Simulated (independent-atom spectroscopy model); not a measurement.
## Angle-resolved photoemission from 1.7 nm V on SiC

Simulated: angle-resolved photoelectron peak ratio of a uniform film on a substrate, with effective attenuation lengths from TPP-2M inelastic mean free paths (nominal band gaps) corrected for elastic scattering by the single-scattering albedo, Dirac-Hartree-Slater cross sections, magic-angle geometry in the dipole approximation. Angles are from the surface normal. Film V (5.66 g/cm³) on SiC (3.21 g/cm³), photon energy 9251.7 eV, peaks V 1s (film) and Si 1s (substrate).

Attenuation lengths: 5.06 nm for the film peak in the film, 9.16 nm for the substrate peak in the film and 11.2 nm in the substrate.

The ratio is R = R∞·[1 − exp(−d/(L_f cos θ))]/exp(−d/(L_s cos θ)), with L_f and L_s the first two lengths and R∞ = 3.950 the ratio of the bulk signals, which holds the third.

```
emission angle (°)  film/substrate ratio
                 0                  1.36
                10                  1.38
                20                  1.45
                30                  1.57
                40                  1.79
                45                  1.94
                50                  2.15
                55                  2.42
```
